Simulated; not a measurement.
Relaxed-ion elastic tensor of GaN (CsCl type, Pm-3m) in GPa (Voigt order), PBEsol (plane waves, PAW); density 7.04 g/cm³, 9.87 Å³ per atom.

```tsv
	1	2	3	4	5	6
1	303	101	101	0.0	0.0	0.0
2	101	303	101	0.0	0.0	0.0
3	101	101	303	0.0	0.0	0.0
4	0.0	0.0	0.0	-74.1	0.0	0.0
5	0.0	0.0	0.0	0.0	-74.1	0.0
6	0.0	0.0	0.0	0.0	0.0	-74.1
```

Problem. Is the crystal mechanically stable?

Solution. No: the smallest eigenvalue of C is -74.1 GPa.

A made-up cell: these elements were put on the sites of a structure type; neither database checked (COD, Materials Project) lists it. It is not the phase usual at ambient conditions (space group No. 186, 216). The PBEsol relaxation kept the symmetry of its start. At this level the phase is dynamically unstable (imaginary phonons). As this level gives no gap, shear constants depend on the k-mesh and smearing (Fermi–Dirac, 0.1 eV here).

Potentials: the earlier of the program's two PAW sets. The files were generated under PBE; for other functionals the program regenerates the frozen cores, and for LDA and PBEsol the local potential too.
